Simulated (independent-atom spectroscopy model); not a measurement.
Model calculation of the angle-resolved photoelectron peak ratio of a uniform film on a substrate, with effective attenuation lengths from TPP-2M inelastic mean free paths (nominal band gaps) corrected for elastic scattering by the single-scattering albedo, Dirac-Hartree-Slater cross sections, magic-angle geometry in the dipole approximation. Angles are from the surface normal. Film AlAs (3.67 g/cm³) on Al₂O₃ (3.95 g/cm³), photon energy 1486.7 eV, peaks As 3p3/2 (film) and O 1s (substrate).

Attenuation lengths: 2.58 nm for the film peak in the film, 1.93 nm for the substrate peak in the film and 2.06 nm in the substrate.

Question: The model is R = R∞·[1 − exp(−d/(L_f cos θ))]/exp(−d/(L_s cos θ)), with L_f and L_s the lengths of the film and substrate peaks in the film, and R∞ = 0.3581 the ratio of the two bulk signals. How thick is the film?

```tsv
emission angle (°)	film/substrate ratio
0	8.59
10	9.06
20	10.7
30	14.7
40	24.5
45	35.3
50	56.5
55	105
```

Answer: d = 6.3 nm. At normal emission 1 − exp(−d/L_f) = 0.913 and exp(−d/L_s) = 0.0381, which gives R ≈ 8.59.
